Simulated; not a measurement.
## AcSb (space group Pm-3m, from a cell of NdSb), explained

Computed with an electronic-structure code (plane waves, PAW, 600 eV cutoff): r²SCAN, scalar-relativistic, no spin polarisation, Γ-centred 8×8×10 mesh, 0.05 eV Gaussian smearing. The datasets are the program's generated set soft_2.

The structure was built from a prototype; whether the compound forms in it isn't claimed.

The relaxed structure (symmetry read at 0.01 Å). It takes space group Pm-3m (No. 221, cubic). Conventional cell: a = 4.103 Å, b = 4.103 Å, c = 4.103 Å, α = 90.00°, β = 90.00°, γ = 90.00°. Ac (site symmetry m-3m) has 8 Sb at 3.55 Å as nearest neighbours. Sb (site symmetry m-3m) has 8 Ac at 3.55 Å as nearest neighbours. (Shells end 15 % past the nearest neighbour.)

Task: Should it be a metal or an insulator?

Result: Formal charges Ac³⁺, Sb³⁻ balance and leave closed shells on every ion, yet the run finds no gap: the anions' valence bands overlap the cations' empty bands by 0.3 eV on the mesh. Semilocal functionals make gaps too small, by up to about 1 eV in such compounds, so the real crystal may have a narrow gap or be a semimetal.

Task: How ionic is it?

Result: Bader charges against formal ones: Ac +1.66 (+3), Sb −1.66 (−3). The cations give up 55 % of the formal charge; Bader charges stay under formal ones because the anions' density reaches into the cations' basins, the more so the higher the formal charge and the softer the anion.

Task: How stiff is it, in energy terms?

Result: B0·V0 = 53.8 GPa × 34.53 Å³ = 11.59 eV/atom sets the scale: near the minimum ΔE ≈ ½ B0 V0 x², with x = V/V0 − 1, and a pressure of 0.5 GPa squeezes the volume by about 1 %. At the ends of the curve: x = −4.0 % predicts 9.3 meV/atom and the run gives 10.0; x = +7.0 % predicts 28.3 meV/atom and the run gives 25.3. The lopsidedness is anharmonic: atoms resist being pushed together more than being pulled apart.

All results together:

| Property | Result |
| --- | --- |
| Volume | 34.52 Å³/atom |
| Band gap | zero (metallic) |
| Density of states at the Fermi level | 0.24 states/(eV·atom) |
| Bader charges | Ac 1.66; Sb -1.66 e |
| f electrons (orthogonalised atomic orbitals) | Ac 0.48 |
| Formation energy from the elements (0 K, uncorrected) | -1.19 eV/atom |
| Bulk modulus (Birch–Murnaghan) | 54 GPa |
| Pressure derivative B0′ | 3.8 |

No spin–orbit coupling, a notable omission for heavy elements.

Wall-clock times with 2 atoms in the input, where recorded: r2SCAN fixed-volume relaxation (5 runs), 33 to 44 s each; r2SCAN single point, 63 s. They ran on 2 threads (processor not recorded). The times give a sense of scale, and aren't a controlled comparison. The program was a development build.
